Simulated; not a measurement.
This input for AcSb in the rocksalt structure was spoiled on purpose:

```yaml
crystal:
  lattice:
    - [0.0, 3.4028412378, 3.4028412378]
    - [3.4028412378, 0.0, 3.4028412378]
    - [3.4028412378, 3.4028412378, 0.0]
  atoms:
    - { symbol: Ac, position: [0.5, 0.5, 0.5] }
    - { symbol: Sb, position: [0.0, 0.0, 0.0] }
basis:
  ecutwfc: 600
  ecutrho_ratio: 5
kpoints:
  mp_grid: { grid: [10, 10, 10] }
hamiltonian:
  xc: r2scan
scf:
  max_iter: 100
output:
  forces: true
  stress: true
```

Launched as:
```sh
dft run input.yaml --threads 2 --pin off --max-ram 3072MiB --backend cpu --events-out ev --progress --plain --runs-dir out
```

Question: What is wrong with it?

Answer: No occupation method. Against the sound input: scf.occupations: {"method": "gaussian", "width": 0.05} → null (the cap on iterations is only a precaution).

What the program printed:

```
Error: YAML parse error: `scf.occupations.method` is required: fixed only where the cell keeps a band gap throughout the run, explicit beside scf.occupations.values (under evaluate: without them), else a smearing such as fermi_dirac (scf.occupations.width is optional; its entry in the input reference gives the default)
```

The input was refused before any iteration. It ran for 0.02 s on 2 threads of Arm Neoverse N1, on a shared host, peak memory 0.07 GiB. The run before the change (r²SCAN, 600 eV, 10×10×10 mesh) gave:

| run | P (GPa) | gap on the mesh (eV) | cell moment (μB) | largest force component (eV/Å) |
| --- | --- | --- | --- | --- |
| sound | 0.0 | 0.10 | – | 0.000 |

The structure was built from a prototype; whether the compound forms in it isn't claimed.

Of that run: Spin–orbit coupling shifts the heavy anion's p levels by more than this gap and may close it.
